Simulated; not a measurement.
A plane-wave DFT run (scalar-relativistic PAW potentials unless the input names others): input and command.

```yaml
crystal:
  lattice:
    - [-3.32544429, 3.32544429, 1.92238566]
    - [3.32544429, -3.32544429, 1.92238566]
    - [3.32544429, 3.32544429, -1.92238566]
  atoms:
    - { symbol: Si, position: [0.17880106, 0.17880106, 0.35760212] }
    - { symbol: Si, position: [0.82119894, 0.82119894, 0.64239788] }
    - { symbol: Si, position: [0.17880106, 0.82119894, 0.0] }
    - { symbol: Si, position: [0.82119894, 0.17880106, 0.0] }
basis:
  ecutwfc: 420
  xc_grid: 1
kpoints:
  mp_grid: { grid: [8, 8, 8] }
hamiltonian:
  xc: pbe
scf:
  occupations: { method: gaussian, width: 0.01 }
output:
  forces: true
  eigenvalues: true
  stress: true
```

```bash
dft run input.yaml --threads 1 --pin off --max-ram 2560MiB --backend cpu --events-out ev --progress --plain --runs-dir out
```

Abridged log:
```
Basis set: ecut = 420 eV, 1655 PW (Γ)
Bands: 12, of which v1, the nominal top of the filled ones, is band 8 counted from 1 (7 counted from 0)
Symmetry: 16 space group operations
k-points: 59 of 512
SCF iter   1: F=—  HF=-2542.829957 eV  |F-HF|=—  |Δ(HF+E_count)|=         —  Δρ=1.56e-3  dr2=3.74e-3  ethr=1.77e-3  ⟨swp⟩=6.4  Hψ=5193  notcnv=0
SCF iter   2: F=—  HF=-2542.830045 eV  |F-HF|=—  |Δ(HF+E_count)|=   8.83e-5  Δρ=7.05e-4  dr2=4.11e-4  ethr=2.34e-5  ⟨swp⟩=2.3  Hψ=1874  notcnv=0
SCF iter   3: F=—  HF=-2542.830194 eV  |F-HF|=—  |Δ(HF+E_count)|=   1.49e-4  Δρ=2.95e-4  dr2=5.94e-5  ethr=2.57e-6  ⟨swp⟩=2.6  Hψ=1271  notcnv=0
SCF iter   4: F=—  HF=-2542.830276 eV  |F-HF|=—  |Δ(HF+E_count)|=   8.13e-5  Δρ=4.89e-5  dr2=1.56e-6  ethr=3.71e-7  ⟨swp⟩=2.0  Hψ=1265  notcnv=0
SCF iter   5: F=-2542.830280 eV  HF=-2542.830280 eV  |F-HF|=3.17e-8  |Δ(HF+E_count)|=   4.16e-6  Δρ=4.25e-6  dr2=2.23e-8  ethr=9.72e-9  ⟨swp⟩=2.0  Hψ=1162  notcnv=0
SCF iter   6: F=-2542.830280 eV  HF=-2542.830280 eV  |F-HF|=1.07e-9  |Δ(HF+E_count)|=   4.27e-8  Δρ=7.25e-7  dr2=3.37e-10  ethr=1.40e-10  ⟨swp⟩=2.2  Hψ=2596  notcnv=0
SCF 1 converged in 6 iterations: F = -2542.830280 eV  dr2 = 3.37e-10
SCF converged after 6 iterations
Free energy (F): -2542.830280 eV
Harris-Foulkes:  -2542.830280 eV  (|F-HF|=1.07e-9)
Internal energy: -2542.830280 eV  (E = F + TS)
E sigma→0 (E₀):  -2542.830280 eV
Fermi energy:    5.959579 eV
--- Forces (eV/Å), atoms counted from 1 ---
  atom   1  Si    -0.00595764    -0.00595764     0.00000000
  atom   2  Si     0.00595764     0.00595764     0.00000000
  atom   3  Si     0.00595764    -0.00595764     0.00000000
  atom   4  Si    -0.00595764     0.00595764     0.00000000
--- Stress (GPa, compression-positive) ---
        1.375060       0.000000       0.000000
        0.000000       1.375060       0.000000
        0.000000       0.000000       1.364059
  P = ⅓ Tr σ = 1.3714 GPa (13.714 kbar)
```

Apart from outputs, empty bands and the relaxation, which only the reference makes, the input differs from a reference run on usual settings in basis.xc_grid: not typed → 1; kpoints.mp_grid.grid: [10, 10, 10] → [8, 8, 8]. The reference, at the same geometry, ended its own course with pressure 1.37 GPa, largest force 0.008 eV/Å, gap on the mesh 0.36 eV. This run converged in 6 SCF iterations with an energy at zero smearing 0.29 meV/atom above the reference's, pressure 1.37 GPa, largest force 0.008 eV/Å, gap on the mesh 0.26 eV. Its k mesh is looser than usual, yet energy, pressure and forces hardly moved.

Time: 3.8 s on 1 thread of Intel(R) Xeon(R) Processor @ 2.70GHz, with other jobs on the host, peak memory 0.35 GiB.